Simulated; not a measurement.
**How far is this Mg2SeS4 from the hull?**

These are results of DFT PBE, scalar-relativistic, plane waves, PAW, not measurements. Settings: cutoff 420 eV, Γ-centred meshes spaced at most about 0.3 Å⁻¹, and about 0.25 Å⁻¹ or finer for metals (2π included), Gaussian smearing. No spin polarisation.

Energies over the elements count from the elements' standard structures at the same level, with no fitted energy shifts.

All energies are static (0 K, no zero-point motion). Weakly bound directions are ill-defined at this level, which has no dispersion term (Mg2SeS4 R-3m). The reference forms of S and Se are held partly by dispersion forces, which this level lacks.

The competitors are the elements and 8 reference phases of this chemical system (from databases or known types: Mg2SeS, Mg4Se3S, Mg5Se, MgS, MgS2, MgS3, MgSe, MgSe2), relaxed at the same level; other known phases may be missing.

The candidate was reached from: K4BeAs2 type (R-3m).

```cif
data_structure
_symmetry_space_group_name_H-M 'R-3m:H'
_symmetry_Int_Tables_number 166
_cell_length_a 3.9937
_cell_length_b 3.9937
_cell_length_c 38.9237
_cell_angle_alpha 90.000
_cell_angle_beta 90.000
_cell_angle_gamma 120.000
_cell_volume 537.66
loop_
_atom_site_label
_atom_site_type_symbol
_atom_site_symmetry_multiplicity
_atom_site_Wyckoff_symbol
_atom_site_fract_x
_atom_site_fract_y
_atom_site_fract_z
_atom_site_occupancy
Mg1 Mg 6 c 0.33333 0.66667 0.80585 1
Se1 Se 3 a 0.00000 0.00000 0.00000 1
S1 S 6 c 0.66667 0.33333 0.70006 1
S2 S 6 c 0.33333 0.66667 0.87334 1
```

The lowest competing mixture at this composition:

```tsv
phase	space group	source	share of atoms	ΔE_f (eV/atom)
Se	-	element	0.1429	0.000
S	-	element	0.2857	-0.0011
MgS	Fm-3m (No. 225)	textbook type	0.5714	-1.444
```

The lowest database cell of S (-0.0011) lies slightly below the reference, hence the non-zero entry.

Question: What are the hull's energy here, the candidate's formation energy and its margin?

Answer: The hull lies at -0.825 eV/atom, the weighted sum of the last column. The candidate has -0.536 eV/atom, which is 0.29 eV/atom above it. The candidate matches no cell in the subsets of the Crystallography Open Database and the Materials Project at hand. The margin is far too high for a likely synthesis.
